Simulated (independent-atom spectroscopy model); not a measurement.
## X-ray reflectivity of WS₂ / Cr / SiC

Calculated: specular X-ray reflectivity by Parratt recursion with Névot-Croce roughness and Henke factors; no beam divergence or background; θ is the grazing angle of incidence, not 2θ. Photon energy 8047.8 eV; layers from the top.

| layer | density (g/cm³) | thickness (nm) | roughness of its top (nm) |
| --- | --- | --- | --- |
| WS₂ | 7.22 | 1.62 | 0.36 |
| Cr | 6.58 | 12.5 | 0.54 |
| SiC | 3.21 | substrate | 0.92 |

| θ (°) | log₁₀ R |
| --- | --- |
| 0.1 | -0.02 |
| 0.15 | -0.03 |
| 0.2 | -0.05 |
| 0.25 | -0.08 |
| 0.3 | -0.15 |
| 0.35 | -0.29 |
| 0.4 | -0.66 |
| 0.45 | -1.39 |
| 0.5 | -1.75 |
| 0.55 | -1.60 |
| 0.6 | -1.70 |
| 0.65 | -2.03 |
| 0.7 | -2.51 |
| 0.75 | -2.66 |
| 0.8 | -2.51 |
| 0.85 | -2.50 |
| 0.9 | -2.66 |
| 0.95 | -2.96 |
| 1 | -3.26 |
| 1.05 | -3.27 |
| 1.1 | -3.19 |
| 1.15 | -3.21 |
| 1.2 | -3.35 |
| 1.25 | -3.58 |
| 1.3 | -3.76 |
| 1.35 | -3.78 |
| 1.4 | -3.76 |
| 1.45 | -3.79 |
| 1.5 | -3.90 |
| 1.55 | -4.06 |
| 1.6 | -4.18 |
| 1.65 | -4.23 |
| 1.7 | -4.24 |
| 1.75 | -4.29 |
| 1.8 | -4.37 |
| 1.85 | -4.48 |
| 1.9 | -4.57 |
| 1.95 | -4.62 |
| 2 | -4.66 |
| 2.05 | -4.72 |
| 2.1 | -4.78 |
| 2.15 | -4.86 |
| 2.2 | -4.94 |
| 2.25 | -5.00 |
| 2.3 | -5.05 |
| 2.35 | -5.11 |
| 2.4 | -5.17 |
| 2.45 | -5.24 |
| 2.5 | -5.30 |
| 2.55 | -5.37 |

The reflectivity stays below one half from 0.4° on. Away from its ends the grid shows 4 minima deeper than 0.02 in log₁₀ R, and log₁₀ R is -5.4 at 2.55°.
